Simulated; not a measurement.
In HSE06 in a plane-wave PAW code, CdSiP₂ in the chalcopyrite structure (I-42d) relaxes to a = 5.693 Å, c = 10.487 Å. Cd has 4 nearest neighbours from 2.57 Å (tetrahedral); Si has 4 nearest neighbours from 2.26 Å (tetrahedral).

The Kohn–Sham gap is 2.02 eV (direct). The valence maximum lies at Γ and the conduction minimum at Γ.

The bulk modulus is 83.3 GPa. Bader charges are Cd +0.66, Si +2.12, P -1.39 e.

The cell was relaxed with HSE06 under the symmetry of its start. The hybrid was solved on a coarse mesh, the path and, where they were found, the r²SCAN edge points; its band edges are the extreme levels among these. Scalar-relativistic: spin–orbit coupling is off unless named, which matters more the heavier the elements.

Potentials: the later of the program's two PAW sets.
